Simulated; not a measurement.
Problem. Band gap from PBE minus that from PBEsol (eV), each on its own relaxed cell (plane waves, PAW; no spin–orbit coupling, no Hubbard U), over 12 phases of the class «nitrides»: what sign and size do you expect?

Solution. Mean -0.06 eV, median -0.10 eV, mean absolute 0.15 eV; eight in ten lie between -0.22 and 0.16 eV, and 33 % are above zero.

Some cases that may be named, with their rank among the 12 from the lowest: CdSiN2, R-3m (Cd on 3a, Si on 3b, N on 6c) -0.29 eV (rank 1); ZnSnN2, R-3m (Zn on 3a, Sn on 3b, N on 6c) -0.22 eV (rank 2); Al3GaN4, P3m1 (Pearson symbol hP8) -0.11 eV (rank 6); BeSnN2, R-3m (Sn on 3b, Be on 3a, N on 6c) -0.10 eV (rank 7); Si3N4, P6_3/m (Si on 6h, N on 2d, N on 6h) 0.07 eV (rank 9); AlBN2, chalcopyrite 0.20 eV (rank 12).

The phases are those computed here (of each formula those with measured values and the lowest at some level), not a balanced benchmark, and neither functional is the truth. Pairs that end in unlike spin orders or unlike minima (c/a over 6 % apart, 30 % for weakly bound crystals), magnets with 4f shells, solids of gases and phases set aside for tests are left out.

Typed or built starts, not in the databases checked: CdSiN2, R-3m (Cd on 3a, Si on 3b, N on 6c); ZnSnN2, R-3m (Zn on 3a, Sn on 3b, N on 6c); Al3GaN4, P3m1 (Pearson symbol hP8); BeSnN2, R-3m (Sn on 3b, Be on 3a, N on 6c); AlBN2, chalcopyrite. Unstable at this level: ZnSnN2, R-3m (Zn on 3a, Sn on 3b, N on 6c) with PBEsol. All cells were relaxed under the symmetry of their starts (and spin orders); stability against distortions was not tested throughout. Spin–orbit coupling is left out wherever it is not named.

Potentials: the earlier of the program's two PAW sets. The files were generated under PBE; for other functionals the program regenerates the frozen cores, and for LDA and PBEsol the local potential too.

The program is a plane-wave DFT code.
